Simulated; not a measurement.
**Question.** Monolayer ZrN4Si2 (MA2Z4 (octahedral core, outer Z over the far inner Z)-type, P-3m1 in the vacuum cell, 7 atoms) is relaxed with plane-wave PAW r²SCAN+D4. What in-plane lattice and thickness result?

**Answer.** a = 3.036 Å; 6.87 Å between the outermost nuclei.

Band gap: 1.38 eV (indirect). Valence-band maximum: at Γ. Ionisation potential (Kohn–Sham): 6.63 eV. Electron affinity (Kohn–Sham): 5.25 eV. Electron effective mass, in the valley at M: 0.21 along x, 1.3 along y (mₑ). Hole effective mass, in the valley at Γ: band 1: 1.1 mₑ; band 2: 0.33 mₑ. Gap with spin–orbit coupling: 1.36 eV. HSE06 gap on the r²SCAN+D4 cell: 2.00 eV. HSE06 ionisation potential: 7.16 eV.

The layer was typed in or built on a layer type; whether it exists free-standing was not checked. The cell was relaxed with r²SCAN+D4 under the symmetry of its start; whether a distortion lowers the energy is not shown. No spin polarisation was allowed. Scalar-relativistic: spin–orbit coupling is off unless named, which matters more the heavier the elements.

Potentials: the later of the program's two PAW sets.
